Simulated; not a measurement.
One crystal and one scan (scan of one atom of the cell) at two levels, PBE-D3(BJ) (plane waves to 420 eV, PAW, scalar-relativistic) and r2SCAN+rVV10 (plane waves to 500 eV, PAW, scalar-relativistic), each from its own relaxed cell and on its own mesh.

The crystal is TaS2 (CdI2 type); one S atom of a 3-atom cell moves by s along Cartesian x, with its periodic images.

The energy includes the smearing's −TS. Spin-orbit coupling is left out, though Ta is heavy. TaS2 is run without spin polarisation. TaS2 was relaxed with its symmetry unable to fall. With partly filled bands, energies and forces of such displacements shift with the k mesh and the smearing. Both scans cover s from -0.490 to 0.490 Å.

```tsv
quantity	run 1	run 2
Lattice constant a (Å)	3.329	3.366
Lattice constant c (Å)	5.785	5.954
Relaxed volume (Å³/atom)	18.51	19.48
Force along the line at s = -0.490 Å (eV/Å)	3.213	3.238
```

Question: Which run is which level?

Answer: Run 1 is PBE-D3(BJ), run 2 is r2SCAN+rVV10. PBE-D3(BJ) gives the lower value for: lattice constant a; lattice constant c; relaxed volume. They agree on: force along the line at s = -0.490 Å (within 1.5 %). Both give the same symmetry of the curve: even: the same for both signs. Neither level is exact: the differences show how much the result hangs on the functional.

(For displaced atoms, the force is minus the slope of the energy, and its curvature is a force constant, which sets phonon frequencies.)
